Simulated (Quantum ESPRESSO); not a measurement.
# Band energies of MoS₂ bilayer

```
CELL_PARAMETERS angstrom
      3.15548     0.00000     0.00000
     -1.57774     2.73272     0.00000
      0.00000     0.00000    28.40000
ATOMIC_POSITIONS crystal
  S  0.66667 0.33333 0.83785
  S  0.66667 0.33333 0.94809
  S  0.33333 0.66667 0.05191
  S  0.33333 0.66667 0.16215
  Mo 0.00000 0.00000 0.89305
  Mo 0.00000 0.00000 0.10695
```

norm-conserving PBE (Quantum ESPRESSO, 80 Ry, no spin-orbit coupling); path ΓMKΓ; energies in eV from the valence-band maximum.

```
k (1/Å)  point  band 22  band 23  band 24  band 25  band 26  band 27  band 28  band 29
-------  -----  -------  -------  -------  -------  -------  -------  -------  -------
0.00         Γ    -1.98    -1.98    -1.81    -0.78     0.00     2.25     2.25     2.35
0.19              -2.14    -1.86    -1.44    -0.80    -0.14     2.15     2.20     2.25
0.38              -2.53    -1.87    -1.37    -0.96    -0.58     1.68     1.95     2.08
0.57              -2.24    -2.19    -1.62    -1.34    -1.11     1.45     1.82     1.90
0.77              -1.93    -1.87    -1.80    -1.58    -1.35     1.63     1.71     1.80
0.96              -2.10    -1.59    -1.49    -1.43    -1.18     1.76     1.80     2.02
1.15         M    -2.16    -1.50    -1.39    -1.26    -1.04     1.81     1.84     2.32
1.37              -2.35    -2.20    -2.19    -0.98    -0.81     1.77     1.84     2.36
1.59              -3.39    -2.69    -2.42    -0.75    -0.66     1.49     1.55     2.57
1.81         K    -3.32    -2.75    -2.75    -0.51    -0.51     1.24     1.26     2.44
1.96              -3.43    -2.68    -2.53    -0.66    -0.65     1.38     1.43     2.46
2.11              -3.57    -2.40    -2.19    -0.97    -0.93     1.53     1.77     2.36
2.26              -3.04    -2.09    -1.84    -1.24    -1.16     1.40     1.87     2.18
2.40              -2.57    -1.84    -1.52    -1.36    -1.30     1.26     1.64     2.00
2.55              -2.41    -1.70    -1.35    -1.26    -1.17     1.33     1.62     1.89
2.70              -2.59    -1.68    -1.26    -1.03    -0.75     1.58     1.81     1.96
2.85              -2.42    -1.75    -1.31    -0.85    -0.34     1.95     2.03     2.07
2.99              -2.09    -1.89    -1.51    -0.79    -0.08     2.18     2.25     2.33
3.14         Γ    -1.98    -1.98    -1.81    -0.78     0.00     2.25     2.25     2.35
```

The PBE gap is indirect, 1.24 eV, from Γ to K; the smallest direct gap is 1.76 eV. Another conduction extremum on the path lies within 0.02 eV, too close to call. The valence-band maximum lies 5.40 eV below the vacuum level.

Spin-orbit splittings are left out.

Geometry relaxed with PBE+D3(BJ).
